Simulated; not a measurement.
Ta:
```
CELL_PARAMETERS angstrom
      2.71418     0.00000     0.00000
     -1.35709     2.35055     0.00000
      0.00000     0.00000    26.00000
ATOMIC_POSITIONS crystal
  Ta 0.00000 0.00000 0.50000
```
The layer is periodic in x and y and isolated along z.

Relaxed with r²SCAN+D4. Special points in fractions of this cell's reciprocal vectors: Γ (0.000, 0.000, 0.000); M (0.500, 0.000, 0.000); K (0.333, 0.333, 0.000).

### Question
List the band energies nearest the Fermi level at these points for r²SCAN+D4 in a plane-wave PAW code.

### Answer
In eV from the Fermi level; about four levels below and three above (degenerate sets whole), none deeper than 8.9 eV; … stands for higher levels left out; points with the same levels are listed once.

```json
[
 {"k": "Γ", "below": "-6.65 -1.09", "above": "0.25 1.03 1.03"},
 {"k": "M", "below": "-4.30 -2.26", "above": "2.33 3.55 3.77"},
 {"k": "K", "below": "-0.42 -0.42 -0.20 -0.20", "above": "2.89 …"}
]
```

Space group P6/mmm (flat triangular-type). The layer was typed in or built on a layer type; whether it exists free-standing was not checked. It is flat by the symmetry kept. The r²SCAN+D4 relaxation kept the symmetry of its start; whether a distortion lowers the energy is not shown. The workflow began spin-polarised and lost its moments. The levels are those of the non-magnetic state. The cell computed holds one atom, so no antiferromagnetic order was within reach. The pairwise dispersion correction was not fitted to metals. Spin–orbit coupling is left out wherever it is not named.

Potentials: the later of the program's two PAW sets.
